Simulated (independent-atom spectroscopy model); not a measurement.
## X-ray reflectivity of Ru / MgO

Simulated: specular X-ray reflectivity by Parratt recursion with Névot-Croce roughness and Henke factors; no beam divergence or background; θ is the grazing angle of incidence, not 2θ. Photon energy 6930.3 eV; layers from the top.

```csv
layer,density (g/cm³),thickness (nm),roughness of its top (nm)
Ru,12,20,0.98
MgO,3.58,substrate,0.55
```

```
θ (°)  log₁₀ R
  0.1    -0.02
 0.15    -0.03
  0.2    -0.04
 0.25    -0.05
  0.3    -0.06
 0.35    -0.08
  0.4    -0.10
 0.45    -0.13
  0.5    -0.20
 0.55    -0.40
  0.6    -1.08
 0.65    -1.01
  0.7    -1.34
 0.75    -2.23
  0.8    -1.75
 0.85    -1.73
  0.9    -2.26
 0.95    -3.31
    1    -2.42
 1.05    -2.31
  1.1    -2.67
 1.15    -4.05
  1.2    -3.31
 1.25    -2.88
  1.3    -2.99
 1.35    -3.57
  1.4    -4.86
 1.45    -3.63
  1.5    -3.43
 1.55    -3.63
  1.6    -4.26
 1.65    -4.59
  1.7    -4.05
 1.75    -3.96
  1.8    -4.19
 1.85    -4.68
  1.9    -4.76
 1.95    -4.50
    2    -4.48
 2.05    -4.69
```

The reflectivity stays below one half from 0.55° on. Away from its ends the grid shows 7 minima deeper than 0.02 in log₁₀ R, and log₁₀ R is -4.7 at 2.05°.
